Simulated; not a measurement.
A run. Input:

Input:
```yaml
crystal:
  lattice:
    - [4.1240597225, 0.0, 0.0]
    - [0.0, 4.1240597225, 0.0]
    - [0.0, 0.0, 4.1240597225]
  atoms:
    - { symbol: Ta, position: [0.0, 0.0, 0.0] }
    - { symbol: F, position: [0.5, 0.0, 0.0] }
    - { symbol: F, position: [0.0, 0.5, 0.0] }
    - { symbol: F, position: [0.0, 0.0, 0.5] }
kpoints:
  mp_grid: { grid: [10, 10, 10] }
  band_path:
    path:
      - [[0.0, 0.0, 0.0], [0.0, 0.5, 0.0], [0.5, 0.5, 0.0], [0.0, 0.0, 0.0], [0.5, 0.5, 0.5], [0.0, 0.5, 0.0]]  # Γ-X-M-Γ-R-X
      - [[0.5, 0.5, 0.5], [0.5, 0.5, 0.0]]  # R-M
    npoints: 18
basis: { xc_grid: 2 }
hamiltonian:
  xc: pbe
  pseudopotentials: { kind: paw }
scf:
  n_extra_bands: 8
  convergence: { dr2_threshold: 0.0000000001 }
  occupations: { method: gaussian, width: 0.05 }
checkpoint: { write: metal.run }
output:
  forces: true
  stress: true
  eigenvalues: true
  cutoff_correction: 700 eV
  dos:
    e_range: [-15.0, 12.0]
    de: 0.05
    nscf_kmesh: { grid: [15, 15, 15] }
    projected: { site_lists: { cell: [F, Ta] } }
```

Output (shortened):

```
Pseudopotential: Ta, paw, valence charge 13
Pseudopotential: F, paw, valence charge 7
Functional definition: PBE
Crystal: 4 atoms, lattice volume = 70.141 Å³
Basis set: ecut = 420 eV, 1357 PW (Γ), exchange–correlation on 60×60×60 points (8 copies of the dense FFT grid, shifted against one another)
Bands: 25, of which v1, the nominal top of the filled ones, is band 17 counted from 1 (16 counted from 0)
Symmetry: 48 space group operations
Space group: Pm-3m (ITA 221), of the structure as read, at distance tolerance 4.1e-5 Å
k-points: 56 of 1000
SCF iter   1: F=—  HF=-12358.538890 eV  |F-HF|=—  |Δ(HF+E_count)|=         —  Δρ=5.24e-3  dr2=1.65e-2  ethr=1.77e-3  ⟨swp⟩=6.0  Hψ=6586  notcnv=0  defer=13
preconditioner: auto → LDOS
SCF iter   2: F=—  HF=-12358.536534 eV  |F-HF|=—  |Δ(HF+E_count)|=   2.36e-3  Δρ=2.20e-3  dr2=4.04e-3  ethr=4.84e-5  ⟨swp⟩=2.2  Hψ=2315  notcnv=0  defer=119
SCF iter   3: F=—  HF=-12358.535698 eV  |F-HF|=—  |Δ(HF+E_count)|=   8.36e-4  Δρ=2.01e-3  dr2=2.28e-3  ethr=1.19e-5  ⟨swp⟩=2.4  Hψ=2123  notcnv=0  defer=119
SCF iter   4: F=—  HF=-12358.535246 eV  |F-HF|=—  |Δ(HF+E_count)|=   4.52e-4  Δρ=4.59e-4  dr2=1.16e-4  ethr=6.70e-6  ⟨swp⟩=2.0  Hψ=1860  notcnv=0  defer=119
SCF iter   5: F=—  HF=-12358.535241 eV  |F-HF|=—  |Δ(HF+E_count)|=   5.33e-6  Δρ=4.89e-5  dr2=1.00e-6  ethr=3.42e-7  ⟨swp⟩=2.0  Hψ=2340  notcnv=0  defer=119
SCF iter   6: F=—  HF=-12358.533912 eV  |F-HF|=—  |Δ(HF+E_count)|=   1.33e-3  Δρ=3.68e-5  dr2=4.29e-7  ethr=2.95e-9  ⟨swp⟩=3.0  Hψ=2437  notcnv=0  defer=119
SCF iter   7: F=—  HF=-12358.533912 eV  |F-HF|=—  |Δ(HF+E_count)|=   1.12e-7  Δρ=1.09e-5  dr2=4.22e-8  ethr=1.26e-9  ⟨swp⟩=2.1  Hψ=1586  notcnv=0  defer=119
SCF iter   8: F=—  HF=-12358.533912 eV  |F-HF|=—  |Δ(HF+E_count)|=   5.26e-9  Δρ=9.19e-7  dr2=2.70e-10  ethr=1.24e-10  ⟨swp⟩=2.3  Hψ=1927  notcnv=0  defer=119
SCF iter   9: F=-12358.533912 eV  HF=-12358.533912 eV  |F-HF|=1.82e-12  |Δ(HF+E_count)|=  6.37e-11  Δρ=7.41e-8  dr2=1.37e-12  ethr=1.00e-12  ⟨swp⟩=8.3  Hψ=5382  notcnv=0
SCF 1 converged in 9 iterations: F = -12358.533912 eV  dr2 = 1.37e-12
NSCF: frozen V_eff on 110 k-points
NSCF: frozen V_eff on 120 k-points
SCF converged after 9 iterations
Free energy (F): -12358.533912 eV
Harris-Foulkes:  -12358.533912 eV  (|F-HF|=1.82e-12)
Internal energy: -12358.527917 eV  (E = F + TS)
E sigma→0 (E₀):  -12358.530914 eV
Entropy (-TS):   -0.005995 eV (-1.499 meV/atom)
Estimated correction to a cutoff of 700 eV: -0.017855 eV
Fermi energy:    7.731234 eV
--- Per-component energies (eV) ---
  E_band       = -424.796016
  E_kinetic    = 986.338549
  E_local      = -3512.890922  (includes V_loc(G=0)·N_el)
  E_nonlocal   = 234.648197
  E_hartree    = 1342.749218
  E_xc         = -455.124698
  E_vxc        = -507.128868  (∫ρ·V_xc dr)
  E_paw        = -8998.552833  (= ΣΔE_a)
  E_vpaw       = -311.267832  (= ΣTr[D̂ρ^β])
  E_aug_tail   = 0.006441  (compensation charges beyond the density's cutoff)
  E_ewald      = -1955.701869
  E_smearing   = -0.005995  (= −TS)
  E_closure    =  0.000000  (closes the sum)
  Σ components = -12358.533912   (vs F -12358.533912, Δ=0.00e0)
  [band-id]    e_kinetic+e_local+e_nonlocal+2·e_hartree+e_vxc+e_vpaw+e_augmentation_tail = -424.795999   (vs E_band -424.796016, Δ=1.67e-5)
--- Forces (eV/Å), atoms counted from 1 ---
  atom   1  Ta     0.00000000     0.00000000     0.00000000
  atom   2  F      0.00000000     0.00000000     0.00000000
  atom   3  F      0.00000000     0.00000000     0.00000000
  atom   4  F      0.00000000     0.00000000     0.00000000
  max |Σ_I F_I| component: 0.0 eV/Å
--- Stress (GPa, compression-positive) ---
        0.002582       0.000000       0.000000
        0.000000       0.002582       0.000000
        0.000000       0.000000       0.002582
  P = ⅓ Tr σ = 0.0026 GPa (0.026 kbar)
--- Band table (eV; the first three rows and the last of 56) ---
  k-point 0: bands = ["-62.4878", "-29.1161", "-29.1161", "-29.1161", "-19.9152", "-19.6475", "-19.6475", "-1.4886", "-1.4886", "-1.4886", "-0.3902", "-0.3902", "-0.3902", "-0.3316", "-0.3316", "-0.3316", "6.8444", "6.8444", "6.8444", "7.6191", "9.5634", …
  k-point 1: bands = ["-62.4878", "-29.1320", "-29.1159", "-29.1159", "-19.8928", "-19.6471", "-19.6095", "-1.6551", "-1.4809", "-1.4809", "-0.4879", "-0.4235", "-0.4235", "-0.3513", "-0.3513", "-0.3407", "6.8500", "6.9552", "6.9552", "7.7608", "9.5714", …
  k-point 2: bands = ["-62.4877", "-29.1730", "-29.1152", "-29.1152", "-19.8563", "-19.6462", "-19.4857", "-2.1318", "-1.4574", "-1.4574", "-0.6547", "-0.5525", "-0.5525", "-0.3652", "-0.3591", "-0.3591", "6.8647", "7.2450", "7.2450", "8.1240", "9.5919", …
  k-point 55: bands = ["-62.4863", "-29.2713", "-29.2713", "-29.2713", "-19.0774", "-19.0774", "-19.0774", "-3.5644", "-3.2658", "-3.2658", "-1.9584", "-1.9584", "-1.9584", "0.1743", "0.1743", "0.1743", "9.0368", "9.0368", "9.0368", "12.2269", "13.5276", …
```

Cost: about 19 core-seconds (a rough figure) on shared cores.

The workflow started from an entry of the Crystallography Open Database (COD). Its standing as an ambient phase is unchecked. The cell was relaxed with PBE under the symmetry of its start; its stability against distortions is not shown here. The run is not spin-polarised. The volume moved by 18 % from the start of the relaxation. Scalar-relativistic: spin–orbit coupling is off unless named, which matters more the heavier the elements.

Potentials: the later of the program's two PAW sets.

The program is a plane-wave DFT code.
